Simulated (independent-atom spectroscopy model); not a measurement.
# X-ray reflectivity of HfN / Ir / CdTe / NbN / Al₂O₃

Simulated: specular X-ray reflectivity by Parratt recursion with Névot-Croce roughness and Henke factors; no beam divergence or background; θ is the grazing angle of incidence, not 2θ. Photon energy 6930.3 eV; layers from the top.

| layer | density (g/cm³) | thickness (nm) | roughness of its top (nm) |
| --- | --- | --- | --- |
| HfN | 11.93 | 13.9 | 0.5 |
| Ir | 20.72 | 22.8 | 0.55 |
| CdTe | 5.65 | 6.47 | 0.17 |
| NbN | 7.55 | 3.69 | 0.99 |
| Al₂O₃ | 3.95 | substrate | 0.38 |

```csv
θ (°),log₁₀ R
0.07,-0.01
0.09,-0.01
0.11,-0.02
0.13,-0.02
0.15,-0.02
0.17,-0.03
0.19,-0.03
0.21,-0.04
0.23,-0.04
0.25,-0.04
0.27,-0.05
0.29,-0.06
0.31,-0.06
0.33,-0.07
0.35,-0.07
0.37,-0.08
0.39,-0.09
0.41,-0.11
0.43,-0.12
0.45,-0.14
0.47,-0.17
0.49,-0.21
0.51,-0.27
0.53,-0.39
0.55,-0.66
0.57,-1.44
0.59,-1.62
0.61,-0.78
0.63,-0.57
0.65,-0.56
0.67,-0.68
0.69,-0.91
0.71,-1.21
0.73,-1.61
0.75,-2.59
0.77,-2.62
0.79,-2.12
0.81,-2.02
0.83,-1.82
0.85,-1.58
0.87,-1.46
0.89,-1.47
0.91,-1.61
0.93,-1.89
0.95,-2.09
0.97,-2.02
0.99,-1.96
1.01,-2.11
1.03,-2.59
1.05,-3.35
1.07,-2.65
1.09,-2.38
1.11,-2.49
1.13,-3.01
1.15,-3.04
1.17,-2.40
1.19,-2.12
1.21,-2.06
1.23,-2.17
1.25,-2.46
```

The reflectivity stays below one half from 0.53° on. Away from its ends the grid shows 5 minima deeper than 0.02 in log₁₀ R, and log₁₀ R is -2.5 at 1.25°.
